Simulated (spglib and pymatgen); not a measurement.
Input:

```xyz
4
Lattice="1.4123 0.8154 5.9394 -1.4123 0.8154 5.9394 0.0000 -1.6307 5.9394" Properties=species:S:1:pos:R:3 pbc="T T T"
Co     0.0000     0.0000     8.9091
Pt     1.4123     0.8154     5.9394
O      0.0000     0.0000    15.8182
O      0.0000     0.0000     1.9999
```

Q: Reduce this cell to its standard setting and name the space group.

A: Trigonal, point group -3m, Pearson symbol hR4; the primitive cell holds 4 atoms. Sites, in one of the equivalent choices of origin:

Space group R-3m, hexagonal axes (No. 166); a = b = 2.825 Å, c = 17.818 Å, α = β = 90.00°, γ = 120.00°

```json
[
 {"atom": "Co", "site": "3b", "symmetry": "-3m", "x": "0.0000", "y": "0.0000", "z": "0.5000"},
 {"atom": "Pt", "site": "3a", "symmetry": "-3m", "x": "0.0000", "y": "0.0000", "z": "0.0000"},
 {"atom": "O", "site": "6c", "symmetry": "3m", "x": "0.0000", "y": "0.0000", "z": "0.1122"}
]
```

Structure: Materials Project mp-19210, relaxed with DFT. Worked out with spglib and pymatgen to 0.01 Å.
